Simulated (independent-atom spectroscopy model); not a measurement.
**X-ray reflectivity of In / C / Cr / La₂O₃ / Al₂O₃**

Model calculation of the specular X-ray reflectivity by Parratt recursion with Névot-Croce roughness and Henke factors; no beam divergence or background; θ is the grazing angle of incidence, not 2θ. Photon energy 10000 eV; layers from the top.

| layer | density (g/cm³) | thickness (nm) | roughness of its top (nm) |
| --- | --- | --- | --- |
| In | 6.94 | 8.85 | 0.72 |
| C | 2.16 | 7.44 | 0.88 |
| Cr | 6.58 | 11.1 | 0.28 |
| La₂O₃ | 5.57 | 23.5 | 0.14 |
| Al₂O₃ | 3.95 | substrate | 0.43 |

| θ (°) | log₁₀ R |
| --- | --- |
| 0.07 | -0.02 |
| 0.09 | -0.02 |
| 0.11 | -0.03 |
| 0.13 | -0.03 |
| 0.15 | -0.04 |
| 0.17 | -0.05 |
| 0.19 | -0.06 |
| 0.21 | -0.08 |
| 0.23 | -0.14 |
| 0.25 | -0.61 |
| 0.27 | -0.33 |
| 0.29 | -0.22 |
| 0.31 | -0.25 |
| 0.33 | -0.39 |
| 0.35 | -0.62 |
| 0.37 | -0.98 |
| 0.39 | -1.57 |
| 0.41 | -1.84 |
| 0.43 | -2.33 |
| 0.45 | -2.62 |
| 0.47 | -2.19 |
| 0.49 | -2.08 |
| 0.51 | -1.94 |
| 0.53 | -2.02 |
| 0.55 | -2.53 |
| 0.57 | -4.18 |
| 0.59 | -3.11 |
| 0.61 | -2.58 |
| 0.63 | -2.25 |
| 0.65 | -2.16 |
| 0.67 | -2.28 |
| 0.69 | -2.39 |
| 0.71 | -2.38 |
| 0.73 | -2.47 |
| 0.75 | -2.69 |
| 0.77 | -2.90 |
| 0.79 | -3.15 |
| 0.81 | -3.54 |
| 0.83 | -3.43 |
| 0.85 | -3.20 |
| 0.87 | -3.13 |
| 0.89 | -3.08 |
| 0.91 | -3.11 |
| 0.93 | -3.39 |
| 0.95 | -3.99 |
| 0.97 | -4.17 |
| 0.99 | -4.22 |
| 1.01 | -4.96 |
| 1.03 | -4.47 |
| 1.05 | -4.11 |
| 1.07 | -3.92 |
| 1.09 | -3.58 |
| 1.11 | -3.37 |
| 1.13 | -3.38 |
| 1.15 | -3.57 |
| 1.17 | -3.80 |
| 1.19 | -4.02 |
| 1.21 | -4.24 |
| 1.23 | -4.33 |
| 1.25 | -4.36 |

The reflectivity stays below one half from 0.33° on. Away from its ends the grid shows 5 minima deeper than 0.02 in log₁₀ R, and log₁₀ R is -4.4 at 1.25°. Above the critical angle this step would barely resolve the fastest fringes.
